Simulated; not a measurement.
A starting guess for BeAg:

```
CELL_PARAMETERS angstrom
      3.00568     0.00000     0.00000
      0.00000     3.00568     0.00000
      0.00000     0.00000     3.00568
ATOMIC_POSITIONS crystal
  Be 0.00000 0.00000 0.00000
  Ag 0.50000 0.50000 0.50000
```

Q: What pressure does PBEsol in a plane-wave PAW code find here?

A: -10.5 GPa.

Q: Cell and atoms are relaxed under the start's symmetry. What changes?

A: The volume shrinks by 9.3 % and the energy changes by -45 meV/atom; space group Pm-3m. Structure at the end of this first relaxation, on a coarse k-mesh:
```
CELL_PARAMETERS angstrom
      2.90959     0.00000     0.00000
      0.00000     2.90959     0.00000
      0.00000     0.00000     2.90959
ATOMIC_POSITIONS crystal
  Be 0.00000 0.00000 0.00000
  Ag 0.50000 0.50000 0.50000
```

The start of the workflow was typed in or built on a structure type; neither database checked (COD, Materials Project) lists it. Its standing as an ambient phase is unchecked. The cell was relaxed with PBEsol under the symmetry of its start; its stability against distortions is not shown here. The run is not spin-polarised.

Potentials: the later of the program's two PAW sets.
